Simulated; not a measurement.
## Pa: strain and displacement

```
Pa
1.0
    -1.96479    1.96479    1.58405
     1.96479   -1.96479    1.58405
     1.96479    1.96479   -1.58405
Pa
1
Direct
  0.00000 0.00000 0.00000
```

The cell is the one relaxed in the Materials Project (mp-62), not relaxed further here; entries there can be hypothetical.

Where the f shell is localised, expect the real compound to differ from this run without U.

Spin–orbit coupling is left out, though it moves levels of the heavy atoms by tenths of an eV or more.

Computed with DFT, LDA, all-electron PAW with datasets made for the crystal, scalar-relativistic.

Numerical set-up: a Γ-centred 13×13×13 k mesh, Fermi–Dirac smearing of 0.05 eV, cutoff 300 eV (chosen by the program for this cell), no spin polarisation.

The unchanged cell is at -6.14 GPa.

In a metal, stresses and small energies carry noise from the k mesh.

x, y and z are the Cartesian axes of the cell as listed; fractional coordinates follow a strain, and an engineering shear is twice the off-diagonal strain component.

(1) With this change (z strained by -3 % at fixed volume), what becomes of the energy and stress?

## Answers

(1) Energy change +20 meV/atom; stress change (xx, yy, zz, yz, xz, xy) -2.29, -2.29, 4.99, 0.00, 0.00, 0.00 GPa, compression positive.

Timing: of two timed runs behind this, the shorter took 13 s of wall time and the longer 19 s, on one thread (processor not recorded). The program was a development build.
